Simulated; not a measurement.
## CsCl-type PaPb

Level of theory: DFT, LDA, scalar-relativistic, collinear spin; plane waves to 420 eV with PAW datasets, Γ-centred 8×8×8 mesh, 0.05 eV Gaussian smearing; PAW files: the program's generated set soft_2.

```yaml
crystal:
  lattice:
    - [3.71688, 0.00000, 0.00000]
    - [0.00000, 3.71688, 0.00000]
    - [0.00000, 0.00000, 3.71688]
  atoms:
    - { symbol: Pa, position: [0.00000, 0.00000, 0.00000] }
    - { symbol: Pb, position: [0.50000, 0.50000, 0.50000] }
```

The cell came from substitution into a structure type; no database entry of this phase was matched, which doesn't show that none exists.

Magnetic state: ferromagnetic, site spin moments Pa 0.38 μB.

The cell is relaxed to zero pressure at this level.

Path: Γ–X–M–Γ–R–X | R–M, with Γ = (0.000, 0.000, 0.000), X = (0.000, 0.500, 0.000), M = (0.500, 0.500, 0.000), R = (0.500, 0.500, 0.500) in reciprocal vectors of the calculation's cell.

Task: Is it a metal or an insulator, and if it has a gap, where are the band edges on this path?

Result: A metal: bands cross the Fermi level.

Bands as a text map, energy in eV from the Fermi level (dashes), each leg drawn with the same width, + spin up, o spin down, # both:
```
  4.86 |+                oo  +o+o             o o    
  4.57 |ooooo#oo    #   #+###o+ +          o  + +    
  4.29 |#+++++++#    o #   +##            o+         
  4.00 |+        #   +#    # +        o#  +      o o#
  3.71 | o  #     o       o       #   # o        + + 
  3.43 | # o      +       +   #  #o   + +#     o     
  3.14 |  #+       #     #  #     +            +  o  
  2.86 |  o         o   o   #  o       oo         #  
  2.57 |  +         +o o+  o  o+ #     ##          o 
  2.29 |   o         ###   +  + #      o+       o# +#
  2.00 |   +        o+ +oo##      o    +o       #    
  1.71 |    #       +   ++o    #oo+ooo# +   oooo+o   
  1.43 |     #ooooo#ooooo#+     ++ +++   #oo++++ +ooo
  1.14 |      ++##+######o       ##ooo#####+ooo######
  0.86 |############+   +#########++#+++#####++++    
  0.57 |o####+####ooooooo ###o##+oo#+###o###+#####ooo
  0.29 |##++#####++#++++######o o++   +###+#   +# +++
  0.00 |+####-++--o##########++o+-------#+o+-----o-##
 -0.29 |  +++##o##+++o #++o + o+        +#+o     +#  
 -0.57 |       ##+   +o   +#  +           o#      +oo
 -0.86 |   oo##++#    +   oo           #  #+     # ++
 -1.14 |###++     #o     #++#### o                   
 -1.43 |  +        +#oo##  o   +o+       o         oo
 -1.71 |             ++    +    # #      +      #  ++
 -2.00 |   #         # o              o           #  
 -2.29 |               +         o    + #        o   
 -2.57 |            #     #      +             # +   
 -2.86 |    o           #              o        o    
        Γ      X      M      Γ      R      XR       M
```

The equation of state at this level isn't smooth, a sign that the magnetic state shifts with volume and isn't converged in the mesh. Spin–orbit coupling, which matters for such heavy elements, is left out. The run wasn't fully tested for a lower electronic state. Site moments are of spin, integrated over atomic spheres. Only parallel moments were tried, so the real magnetic order may be another.

Time and hardware: 5 of the runs behind this (inputs of 2 atoms) took 3.4 to 14 s of wall time each (median 4.3 s), on 4 threads (processor not recorded). The program was a development build.
